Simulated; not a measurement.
# BeB2 and its competing phases

Method: DFT PBE, scalar-relativistic, plane waves, PAW. Settings: cutoff 420 eV, Γ-centred meshes spaced at most about 0.3 Å⁻¹, and about 0.25 Å⁻¹ or finer for metals (2π included), Gaussian smearing. No spin polarisation.

Formation energies are uncorrected and refer to the elements' standard structures at the same level.

These are static total energies at zero pressure.

The competitors are the elements and 2 reference phases of this chemical system (from databases or known types: Be2B, Be4B), relaxed at the same level; other known phases may be missing.

The candidate was reached from: a relaxed cell, shaken at random and relaxed again.

```cif
data_structure
_symmetry_space_group_name_H-M 'C2/m'
_symmetry_Int_Tables_number 12
_cell_length_a 8.3009
_cell_length_b 2.8429
_cell_length_c 3.9792
_cell_angle_alpha 90.000
_cell_angle_beta 103.780
_cell_angle_gamma 90.000
_cell_volume 91.20
loop_
_atom_site_label
_atom_site_type_symbol
_atom_site_symmetry_multiplicity
_atom_site_Wyckoff_symbol
_atom_site_fract_x
_atom_site_fract_y
_atom_site_fract_z
_atom_site_occupancy
Be1 Be 4 i 0.37092 0.50000 0.06665 1
B1 B 4 i 0.09043 0.00000 0.43196 1
B2 B 4 i 0.28787 0.00000 0.38522 1
```

Question: Into what would it decompose?

Answer: Its formation energy is 0.174 eV/atom. The lowest competing mixture at this composition is this:

```
phase       space group             source  share of atoms  ΔE_f (eV/atom)
    B                 -            element          0.5833           0.000
 Be4B  P4/nmm (No. 129)  Materials Project          0.4167          -0.016
```

The mixture lies at -0.007 eV/atom, and the candidate lies 181 meV/atom above it (180 meV/atom from unrounded values). The candidate matches no cell in the subsets of the Crystallography Open Database and the Materials Project at hand. It is metastable at best. Whether it is a true minimum wasn't tested by phonons. It holds B–B nets (shortest 1.69 Å).
